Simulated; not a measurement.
# Two-dimensional Sn, first-principles data

Sn:
```yaml
crystal:
  lattice:
    - [6.63121, 0.00000, 0.00000]
    - [0.00000, 6.63121, 0.00000]
    - [0.00000, 0.00000, 27.00000]
  atoms:
    - { symbol: Sn, position: [0.79328, 0.50000, 0.50947] }
    - { symbol: Sn, position: [0.20672, 0.50000, 0.50947] }
    - { symbol: Sn, position: [0.50000, 0.79328, 0.49053] }
    - { symbol: Sn, position: [0.50000, 0.20672, 0.49053] }
```
Free-standing layer in the xy plane with vacuum along z and no interaction between images.

Method: DFT-r²SCAN+D4 with PAW potentials. Lattice and atoms are relaxed at this level; other levels are named.

### Structure

```
Property                                    Result
-------------------------------------  -----------
In-plane lattice                       a = 6.631 Å
Distance between the outermost nuclei       0.51 Å
```

### Electronic structure

```
Quantity                Result
--------------------  --------
Electronic character  metallic
Work function          4.55 eV
```

Space group P-4m2. The layer was typed in or built on a layer type; whether it exists free-standing was not checked. Symmetry was held in the r²SCAN+D4 relaxation; whether a distortion lowers the energy is not shown. The pairwise dispersion correction was not fitted to metals. Spin–orbit coupling is left out wherever it is not named.

Potentials: the later of the program's two PAW sets.
